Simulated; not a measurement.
# MoS2 with Si replacing Mo: a ladder of calculations

Cell of run 1: a supercell of MoS2 (space group P6_3/mmc) built from a structure deposited in the COD, with all atoms left at the host's positions.

```
Si Mo S
1.0
     6.33800    0.00000    0.00000
    -3.16900    5.48887    0.00000
     0.00000    0.00000   12.32400
Si Mo S
1 7 16
Cartesian
  0.0000 1.8296 3.0810
  -1.5845 4.5741 3.0810
  3.1690 1.8296 3.0810
  1.5845 4.5741 3.0810
  1.5845 0.9148 9.2430
  0.0000 3.6592 9.2430
  4.7535 0.9148 9.2430
  3.1690 3.6592 9.2430
  0.0000 1.8296 7.6779
  -1.5845 4.5741 7.6779
  3.1690 1.8296 7.6779
  1.5845 4.5741 7.6779
  1.5845 0.9148 1.5159
  0.0000 3.6592 1.5159
  4.7535 0.9148 1.5159
  3.1690 3.6592 1.5159
  0.0000 1.8296 10.8081
  -1.5845 4.5741 10.8081
  3.1690 1.8296 10.8081
  1.5845 4.5741 10.8081
  1.5845 0.9148 4.6461
  0.0000 3.6592 4.6461
  4.7535 0.9148 4.6461
  3.1690 3.6592 4.6461
```

Atom numbers follow the list; atoms alike are taken as one site, whose name carries the number of the first.

Relaxed positions (PBE, cell held):

```
CELL_PARAMETERS angstrom
6.33800 0.00000 0.00000
-3.16900 5.48887 0.00000
0.00000 0.00000 12.32400
ATOMIC_POSITIONS crystal
Si 0.16667 0.33333 0.25000
Mo 0.16177 0.83089 0.25000
Mo 0.66911 0.33823 0.25000
Mo 0.66911 0.83089 0.25000
Mo 0.33335 0.16665 0.75000
Mo 0.33335 0.66669 0.75000
Mo 0.83331 0.16665 0.75000
Mo 0.83333 0.66667 0.75000
S 0.16667 0.33333 0.62344
S 0.16682 0.83341 0.62323
S 0.66659 0.33318 0.62323
S 0.66659 0.83341 0.62323
S 0.32913 0.17087 0.12791
S 0.32913 0.65826 0.12791
S 0.84174 0.17087 0.12791
S 0.83333 0.66667 0.12184
S 0.16667 0.33333 0.87656
S 0.16682 0.83341 0.87677
S 0.66659 0.33318 0.87677
S 0.66659 0.83341 0.87677
S 0.32913 0.17087 0.37209
S 0.32913 0.65826 0.37209
S 0.84174 0.17087 0.37209
S 0.83333 0.66667 0.37816
```

All runs are DFT with the program (plane waves and PAW, scalar-relativistic unless spin–orbit coupling is named, Γ-centred meshes, Fermi–Dirac smearing where given) in this cell.

Run 1: PBE, atoms at the host's positions; 420 eV, 4×4×2 k-points, smearing 0.01 eV.
Run 2: PBE, atoms relaxed; 420 eV, 4×4×2 k-points, smearing 0.01 eV.
Run 3: r2SCAN, at the relaxed atoms; 500 eV, 4×4×2 k-points, smearing 0.01 eV.

Q: What does each run give, and what moves the gradients most?

A: 

```csv
run,Si V_zz (η),Mo2 V_zz (η),S13 V_zz (η)
1,-1.92 (0.00),-11.08 (0.34),-3.29 (0.26)
2,-2.20 (0.00),-11.43 (0.51),-4.38 (0.02)
3,-2.18 (0.00),-12.09 (0.42),-4.41 (0.02)
```

V_zz in 10²¹ V/m²; 3 of the 8 sets of like atoms are followed. Against run 1, the gradient tensors on these sites move by at most 1.58 in run 2 (S13), 1.46 in run 3 (S13). Taken one at a time, the positions of the atoms (as given or relaxed) move the tensors on these sites by up to 1.58 (largest principal value of the change, on S13), the functional (r2SCAN with its higher cutoff) by 0.70 (Mo2).

The defect repeats with the cell of 24 atoms, so it feels its images: sites between two images don't show the values beside a lone defect, and zeros or small values of η there can come from the images' arrangement. Mo and S carry a gradient in the pure host already, so the values there aren't the defect's effect alone. Without spin–orbit coupling (the program notes it for Mo) the gradients can shift by some per cent, and by up to a factor of two, as the program warns. The relaxation keeps the site symmetry -6m2 of the start, so the impurity can't leave its site; a distortion that would localise the partly filled state isn't explored. In run 1 the atoms aren't at the calculated equilibrium (largest force 0.89 eV/Å). In runs 1, 2, 3 the defect cell has no gap above 0.1 eV, so the values hang on the smearing and the k-mesh. The run isn't spin-polarised, and a state with spin may lie lower.

Timing: 3 timed runs behind this (inputs of 24 atoms) needed 76 s to 2.7 min of wall time each, on one thread of Arm Neoverse V1. Launch command: `dft run input.yaml --threads 1 --pin off --max-ram 3072MiB --backend cpu --events-out ev --progress --plain --runs-dir out`. The machines were shared, so the times are rough. The program was a development build.
